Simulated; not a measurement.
Consider the following.

InSb:
```yaml
crystal:
  lattice:
    - [-2.11103, 2.17655, 3.02869]
    - [2.11103, -2.17655, 3.02869]
    - [2.11103, 2.17655, -3.02869]
  atoms:
    - { symbol: In, position: [0.00000, 0.00000, 0.00000] }
    - { symbol: Sb, position: [0.50000, 0.50000, 0.00000] }
```

This is the r²SCAN+D4-relaxed structure.

Q: All from plane-wave PAW r²SCAN+D4, unless another level is named. Estimate the electronic character.

A: metallic (no gap).

Q: Give the density of states at the Fermi level.

A: 0.59 states/eV per atom (mean over ±0.08 eV).

Q: Give the formation energy from the elements (no fitted shifts).

A: -5.0 kJ/mol of atoms.

Q: Next, the gap with spin–orbit coupling?

A: none (metallic).

Space group Immm (nearly rock salt). The start of the workflow was typed in or built on a structure type; the Crystallography Open Database copy checked does not list it. It is not the phase usual at ambient conditions (space group No. 216). The cell lies within 0.15 Å of space group Fm-3m (rock salt), so the lower symmetry may be a remainder of the relaxation. The cell keeps a stress of up to 0.2 GPa. The r²SCAN+D4 relaxation kept the symmetry of its start; whether a distortion lowers the energy is not shown. The references are the lowest solids computed at this level, not always the standard phases. Spin–orbit coupling is left out wherever it is not named.

Potentials: the earlier of the program's two PAW sets. The files were generated under PBE; for other functionals the program regenerates the frozen cores, and for LDA and PBEsol the local potential too.
